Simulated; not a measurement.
Data:

Mg$_{2}$BeN$_{2}$:
```cif
data_BeMg2N2
_chemical_formula_sum 'Mg2 Be1 N2'
_space_group_name_H-M_alt 'P 1'
_space_group_IT_number 1
_cell_length_a 5.91519
_cell_length_b 5.91519
_cell_length_c 5.91519
_cell_angle_alpha 149.501
_cell_angle_beta 149.501
_cell_angle_gamma 43.675
loop_
_space_group_symop_operation_xyz
  'x, y, z'
loop_
_atom_site_label
_atom_site_type_symbol
_atom_site_fract_x
_atom_site_fract_y
_atom_site_fract_z
_atom_site_occupancy
Mg1 Mg 0.66411 0.66411 0.00000 1
Mg2 Mg 0.33589 0.33589 0.00000 1
Be1 Be 0.00000 0.00000 0.00000 1
N1 N 0.86053 0.86053 0.00000 1
N2 N 0.13947 0.13947 0.00000 1
```

This is the PBEsol-relaxed structure.

All from PBEsol (plane waves, PAW), unless another level is named. Estimate the smallest direct gap on the standard path.

1.57 eV.

And the formation energy from the elements (no fitted shifts)?

-0.82 eV/atom.

What about the band gap?

0.94 eV (indirect).

What about the HSE06 gap on the PBEsol cell?

1.96 eV.

What about the valence-band maximum?

on the M–S line, 46 % of the way from M.

Space group I4/mmm. The start of the workflow was typed in or built on a structure type; neither database checked (COD, Materials Project) lists it. Whether it is the stable phase at ambient conditions was not checked. The PBEsol relaxation kept the symmetry of its start; its stability against distortions is not shown here. The references are the lowest solids computed at this level, not always the standard phases (solids in place of the gases).

Potentials: the earlier of the program's two PAW sets. The files were generated under PBE; for other functionals the program regenerates the frozen cores, and for LDA and PBEsol the local potential too.
